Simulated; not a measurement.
hypothetical WSe₂ (rutile)

```xyz
6
Lattice="6.1446 0.0000 0.0000 0.0000 6.1446 0.0000 0.0000 0.0000 3.4022" Properties=species:S:1:pos:R:3 pbc="T T T"
W      3.0723     3.0723     1.7011
W      0.0000     0.0000     0.0000
Se     4.8380     4.8380     1.7011
Se     1.7657     4.3790     0.0000
Se     4.3790     1.7657     0.0000
Se     1.3066     1.3066     1.7011
```

The slice is a (010) plane (indices of the conventional cell) through the point (0.000, 0.000, 0.000) (fractional), spanned by u = [001] and v = [100] in vectors of this cell: u (3.40 Å) and v (6.14 Å, at 90° to u). It covers one period; positions are fractions (u, v).

These are r2SCAN (plane waves to 500 eV, PAW, scalar-relativistic) values and carry that method's errors. k mesh 8×8×14. Near the nuclei the fields are pseudised (PAW); where an atom keeps semicore shells as valence, they peak there. Spin-orbit coupling is left out, though W is heavy. WSe2 is run without spin polarisation. WSe2 was placed on the rutile prototype; in this space group it isn't among the measured cells at hand, so it is a hypothetical phase, unless it forms under other conditions; the measured ambient cells at hand have space group No. 194. WSe2 was relaxed with its symmetry unable to fall.

### Question
Sketch the electrostatic potential energy of an electron, from the cell's mean on this plane as a map.

### Answer
```
|xxxxxxxx    ====    xxxxxx|
|xxxxxxxx  ..====..  xxxxxx|
|xxxxxx    --====--    xxxx|
|        --========--      |
|    ::==++++====++++==::  |
|++++********++++********++|
|####%%%%####****####%%%%##|
|%%%%%%%%%%%%####%%%%%%%%%%|
|@@@@@@@@@@@@%%%%@@@@@@@@@@|
|@@@@@@@@@@@@@@@@@@@@@@@@@@|
|@@@@@@@@@@@@@@@@@@@@@@@@@@|
|@@@@@@@@@@@@@@@@@@@@@@@@@@|
|@@@@@@@@@@@@@@@@@@@@@@@@@@|
|@@@@@@@@@@@@@@@@@@@@@@@@@@|
|@@@@@@@@@@@@%%%%@@@@@@@@@@|
|%%%%%%%%%%%%####%%%%%%%%%%|
|####%%%%####****####%%%%##|
|++++********++++********++|
|    ::==++++====++++==::  |
|        --========--      |
|xxxxxx    --====--    xxxx|
|xxxxxxxx  ..====..  xxxxxx|
|xxxxxxxx    ====    xxxxxx|
|xxxxxxxx    ----    xxxxxx|
```
Scale: ten equal steps from 1.00 (start of ' ') to 9.09 (end of '@'), in the order ' .:-=+*#%@'. Values: electrostatic potential energy of an electron, from the cell's mean, in eV. The map has 13 points along u (two characters each, u = 0 at the left) and 24 along v (v = 0 in the bottom row). Points within 1 Å of a nucleus are blanked (x), as the pseudised field means little there. Values under 1 eV are set to 1. The zero, the cell's mean, hangs on the PAW cores.
